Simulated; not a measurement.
## Relaxing AcBi (WC-type structure)

Level of theory: DFT, PBEsol, scalar-relativistic, no spin polarisation; plane waves to 600 eV with PAW datasets, 8×8×8 k-mesh, Gaussian smearing of 0.05 eV. The datasets are the program's generated set soft_2.

The structure was built from a prototype; whether the compound forms in it isn't claimed.

The start:

```yaml
crystal:
  lattice:
    - [4.67060, 0.00000, 0.00000]
    - [-2.33530, 4.04485, 0.00000]
    - [0.00000, 0.00000, 4.55827]
  atoms:
    - { symbol: Ac, position: [0.00000, 0.00000, 0.00000] }
    - { symbol: Bi, position: [0.66667, 0.33333, 0.50000] }
```

The first steps of the search for zero pressure:

```
run   level  k-mesh                                   kind  V (Å³/atom)  P (GPa)  gap on the mesh (eV)
  1  PBEsol   6×6×4                             fixed cell        43.06     -3.2                 metal
  2  PBEsol   6×6×4  shape and atoms relaxed, volume fixed        43.06     -2.9                 metal
```

(1) At which volume does PBEsol reach zero pressure?

Answer:

(1) 39.97 Å³/atom, about 7.2 % under the start.

The steps that followed:

```
run   level  k-mesh                                   kind  V (Å³/atom)  P (GPa)  E − E(final) (meV/atom)  gap on the mesh (eV)
  3  PBEsol   6×6×4  shape and atoms relaxed, volume fixed        42.24     -2.2                        –                 metal
  4  PBEsol   6×6×4  shape and atoms relaxed, volume fixed        40.13     -0.2                        –                  0.01
  5  PBEsol   8×8×8  shape and atoms relaxed, volume fixed        40.13     -0.1                      0.1                  0.03
  6  PBEsol   8×8×8  shape and atoms relaxed, volume fixed        39.97      0.0                      0.0                  0.02
```

Cell and atoms are those of this level's equilibrium.

The final structure (symmetry read at 0.01 Å). The structure is hexagonal, space group P-6m2 (No. 187). The conventional cell has a = 4.644 Å, b = 4.644 Å, c = 4.279 Å, α = 90.00°, β = 90.00°, γ = 120.00°. Around Ac (site symmetry -6m2) lie 6 Bi at 3.43 Å. Bi (site symmetry -6m2) has 6 Ac at 3.43 Å as nearest neighbours. (Shells end 15 % past the nearest neighbour.)

| atom | site | symmetry | x | y | z |
| --- | --- | --- | --- | --- | --- |
| Ac | 1a | -6m2 | 0.0000 | 0.0000 | 0.0000 |
| Bi | 1f | -6m2 | 0.6667 | 0.3333 | 0.5000 |

At the final geometry the gap, band path included, is zero (metallic). The equation of state gives B0 = 44 GPa and B0′ = 4.1. Against the elements' standard states, run alike and uncorrected, the formation energy is -0.81 eV/atom. The runs in the table took roughly 6 core-minutes.

**Why it comes out so.**

Formal charges Ac³⁺, Bi³⁻ balance and leave closed shells on every ion, yet the run finds no gap: the anions' valence bands overlap the cations' empty bands. Semilocal functionals make gaps too small, by up to about 1 eV in such compounds, so the real crystal may have a narrow gap or be a semimetal.

These numbers lack spin–orbit coupling.
